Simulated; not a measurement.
Input file for the unnamed code:

Unnamed-code input:
```yaml
crystal:
  lattice:
    - [3.1449890193, 0.0, 0.0]
    - [-1.5724945096, 2.7236403853, 0.0]
    - [0.0, 0.0, 3.4874658187]
  atoms:
    - { symbol: Hf, position: [0.0, 0.0, 0.0] }
    - { symbol: B, position: [0.3333333333, 0.6666666667, 0.5] }
    - { symbol: B, position: [0.6666666667, 0.3333333333, 0.5] }
kpoints:
  mp_grid: { grid: [15, 15, 12] }
basis: { xc_grid: 2 }
hamiltonian:
  xc: pbe
  pseudopotentials: { kind: paw }
scf:
  occupations: { method: gaussian, width: 0.05 }
relax:
  f_tol: 0.01
  max_steps: 60
  cell: { stress_tol: 0.03 }
output: { eigenvalues: true }
```

Output (shortened):

```
Relaxation: its limit of steps is 60 (relax.max_steps)
Pseudopotentials: kind: paw
Pseudopotential: Hf, paw, valence charge 26
Pseudopotential: B, paw, valence charge 3
Functional definition: PBE
Crystal: 3 atoms, lattice volume = 29.873 Å³
Basis set: ecut = 420 eV, 563 PW (Γ), exchange–correlation on 48×48×48 points (8 copies of the dense FFT grid, shifted against one another)
Bands: 20, of which v1, the nominal top of the filled ones, is band 16 counted from 1 (15 counted from 0)
Symmetry: 24 space group operations
Space group: P6/mmm (ITA 191), of the structure as read, at distance tolerance 3.1e-5 Å
k-points: 189 of 2700
Initial wavefunctions: pseudopotential atomic-orbital guess
Eigensolver: davidson
Functional: x = pbe(κ = 0.804, μ = 0.2195149727645171), c = pbe(β = 0.06672455060314922)
SCF iter   1: F=—  HF=-16036.215666 eV  |F-HF|=—  |Δ(HF+E_count)|=         —  Δρ=1.80e-3  dr2=1.52e-3  ethr=1.77e-3  ⟨swp⟩=4.1  Hψ=14731  notcnv=0
all-band conjugate gradients solve this SCF's bands
preconditioner: auto → none
SCF iter   2: F=—  HF=-16036.215369 eV  |F-HF|=—  |Δ(HF+E_count)|=   2.97e-4  Δρ=1.05e-3  dr2=6.14e-4  ethr=4.74e-6  ⟨swp⟩=2.0  Hψ=6472  notcnv=0
SCF iter   3: F=—  HF=-16036.215257 eV  |F-HF|=—  |Δ(HF+E_count)|=   1.12e-4  Δρ=5.87e-4  dr2=1.67e-4  ethr=1.92e-6  ⟨swp⟩=2.0  Hψ=6034  notcnv=0  defer=1
SCF iter   4: F=—  HF=-16036.215166 eV  |F-HF|=—  |Δ(HF+E_count)|=   9.13e-5  Δρ=6.90e-5  dr2=1.65e-6  ethr=5.21e-7  ⟨swp⟩=2.0  Hψ=6784  notcnv=0  defer=1
SCF iter   5: F=—  HF=-16036.215182 eV  |F-HF|=—  |Δ(HF+E_count)|=   1.60e-5  Δρ=1.73e-5  dr2=5.53e-8  ethr=5.16e-9  ⟨swp⟩=2.0  Hψ=6090  notcnv=0  defer=1
SCF iter   6: F=-16036.215182 eV  HF=-16036.215182 eV  |F-HF|=4.53e-9  |Δ(HF+E_count)|=   5.20e-9  Δρ=3.99e-6  dr2=5.92e-9  ethr=1.73e-10  ⟨swp⟩=2.9  Hψ=14563  notcnv=0
SCF 1 converged in 6 iterations: F = -16036.215182 eV  dr2 = 5.92e-9
relax step   1: F+E_penalty+E_count = -16036.21518164 eV  Δ(F+E_penalty+E_count) = +0.000e0 eV  max|allowed force component| = 2.652e-16 eV/Å  Δτ_max = 0.0000 Å  P = +0.014 GPa  Ω = 29.873 Å³  (6 SCF iters, dr2 threshold 1.00e-7 eV, accepted)
Crystal: 3 atoms, lattice volume = 29.873 Å³
Initial density: handed on by an earlier stage of this run
Initial wavefunctions: pseudopotential atomic-orbital guess (no wavefunctions were taken with the density)
iter 1 solved again at ethr=5.87e-9 eV; its pass at ethr=3.10e-3 eV (dr2=1.88e-6 eV) is discarded
SCF iter   1: F=—  HF=-16036.215164 eV  |F-HF|=—  |Δ(HF+E_count)|=         —  Δρ=3.90e-6  dr2=5.65e-9  ethr=5.87e-9  ⟨swp⟩=3.7  Hψ=26782  notcnv=0
preconditioner: auto → none
SCF iter   2: F=—  HF=-16036.215182 eV  |F-HF|=—  |Δ(HF+E_count)|=   1.77e-5  Δρ=1.76e-6  dr2=9.49e-10  ethr=1.77e-11  ⟨swp⟩=2.1  Hψ=6837  notcnv=0
SCF iter   3: F=—  HF=-16036.215182 eV  |F-HF|=—  |Δ(HF+E_count)|=  1.69e-10  Δρ=8.89e-7  dr2=1.11e-10  ethr=2.97e-12  ⟨swp⟩=2.0  Hψ=6073  notcnv=0
SCF iter   4: F=—  HF=-16036.215182 eV  |F-HF|=—  |Δ(HF+E_count)|=  1.46e-11  Δρ=3.67e-7  dr2=1.31e-11  ethr=1.00e-12  ⟨swp⟩=2.5  Hψ=6782  notcnv=0
SCF iter   5: F=-16036.215182 eV  HF=-16036.215182 eV  |F-HF|=1.82e-12  |Δ(HF+E_count)|=  5.46e-12  Δρ=8.74e-8  dr2=7.74e-13  ethr=1.00e-12  ⟨swp⟩=5.2  Hψ=16357  notcnv=0
SCF 2 converged in 5 iterations: F = -16036.215182 eV  dr2 = 7.74e-13
relax step   2: F+E_penalty+E_count = -16036.21518164 eV  Δ(F+E_penalty+E_count) = -2.881e-9 eV  max|allowed force component| = 1.789e-16 eV/Å  Δτ_max = 0.0000 Å  P = +0.014 GPa  Ω = 29.873 Å³  stress off target by 1.79e-2 GPa  SCF on the basis re-selected at this cell (its energy is not comparable with the rows above)  (5 SCF iters)
basis re-selected at this cell: Δ(F+E_penalty+E_count) = -2.881e-9 eV, ΔP = +0.000 GPa vs the last step
the relaxation is at rest under the 24 symmetry operations that the run kept from its start: a minimum is not shown …
SCF converged after 5 iterations
Stability not checked (too_few_readings)
Free energy (F): -16036.215182 eV
Harris-Foulkes:  -16036.215182 eV  (|F-HF|=1.82e-12)
Internal energy: -16036.214870 eV  (E = F + TS)
E sigma→0 (E₀):  -16036.215026 eV
Entropy (-TS):   -0.000312 eV (-0.104 meV/atom)
Fermi energy:    20.443462 eV
--- Per-component energies (eV) ---
  E_band       = 124.783747
  E_kinetic    = 525.438290
  E_local      = -5290.349581  (includes V_loc(G=0)·N_el)
  E_nonlocal   = -1221.882466
  E_hartree    = 2520.569502
  E_xc         = -366.856100
  E_vxc        = -346.096518  (∫ρ·V_xc dr)
  E_paw        = -7085.342849  (= ΣΔE_a)
  E_vpaw       = 1416.535045  (= ΣTr[D̂ρ^β])
  E_aug_tail   = -0.000007  (compensation charges beyond the density's cutoff)
  E_ewald      = -5117.791659
  E_smearing   = -0.000312  (= −TS)
  E_closure    =  0.000000  (closes the sum)
  Σ components = -16036.215182   (vs F -16036.215182, Δ=0.00e0)
  [band-id]    e_kinetic+e_local+e_nonlocal+2·e_hartree+e_vxc+e_vpaw+e_augmentation_tail = 124.783767   (vs E_band 124.783747, Δ=2.03e-5)
--- Forces (eV/Å), atoms counted from 1 ---
  atom   1  Hf     0.00000000     0.00000000     0.00000000
  atom   2  B      0.00000000     0.00000000     0.00000000
  atom   3  B      0.00000000     0.00000000     0.00000000
  max |Σ_I F_I| component: 1.85e-17 eV/Å
--- Stress (GPa, compression-positive) ---
        0.017895       0.000000       0.000000
        0.000000       0.017895       0.000000
        0.000000       0.000000       0.007103
  P = ⅓ Tr σ = 0.0143 GPa (0.143 kbar)
  The stress holds the Pulay correction. Without it, at fixed plane waves, as pw.x and ABINIT print it: P = -0.1752 GPa
  The stress includes an estimate of the error left by incomplete SCF convergence (largest component  0.0000 GPa; it does not cover the PAW one-centre terms).
--- Band table (eV; the first three rows and the last of 189) ---
  k-point 0: bands = ["-41.4046", "-10.2708", "-9.7906", "-9.7906", "6.6800", "8.6188", "8.6407", "8.6510", "8.6510", "8.6550", "8.6550", "8.7488", "17.3996", "17.5033", "17.5033", "17.6522", "24.3780", "24.3780", "25.0003", "25.0003"]
  k-point 1: bands = ["-41.4041", "-10.2893", "-9.7893", "-9.7893", "6.7888", "8.6177", "8.6407", "8.6524", "8.6524", "8.6536", "8.6536", "8.7488", "16.4553", "17.5744", "17.5744", "18.5569", "23.5669", "23.5669", "24.7643", "24.7643"]
  k-point 2: bands = ["-41.4029", "-10.3395", "-9.7856", "-9.7856", "7.1040", "8.6153", "8.6406", "8.6498", "8.6498", "8.6562", "8.6562", "8.7488", "15.3656", "17.7843", "17.7843", "19.5528", "22.5816", "22.5816", "24.1435", "24.1435"]
  k-point 188: bands = ["-41.3443", "-10.3460", "-10.2751", "-10.2751", "8.6328", "8.6328", "8.6453", "8.6473", "8.6473", "8.6691", "8.7233", "11.3172", "11.3172", "14.9025", "17.2348", "17.2348", "24.8056", "25.7805", "27.2490", "27.2490"]
  band table: 20 of 20 bands, residual norms ≤ 1.0e-3 eV
--- Relaxed structure (1 steps of the walk, 1 accepted, 1 SCFs on fresh bases) ---
  F+E_penalty+E_count = -16036.21518164 eV   max|allowed force component| = 1.789e-16 eV/Å   (the final SCF, on the basis selected at the relaxed cell)
to start a new deck from the relaxed geometry:
  cell:  # Å, volume = 29.8730 Å³
    - [3.1449890192786913, -2.8867490275004995e-11, 0.0]
    - [-1.5724945096143454, 2.723640385332888, 0.0]
    - [0.0, 0.0, 3.4874658187]
  atoms:
    - { symbol: Hf, position: [0.0, 0.0, 0.0] }
    - { symbol: B, position: [0.33333333333333326, 0.6666666666666665, 0.4999999999999999] }
    - { symbol: B, position: [0.6666666666666666, 0.33333333333333326, 0.4999999999999999] }
```

Cost: very roughly 12 core-seconds on shared cores.

Symmetry was held in the PBE relaxation. No spin polarisation was allowed. Spin–orbit coupling is left out wherever it is not named.

Potentials: the later of the program's two PAW sets.

The unnamed code is a plane-wave DFT program.
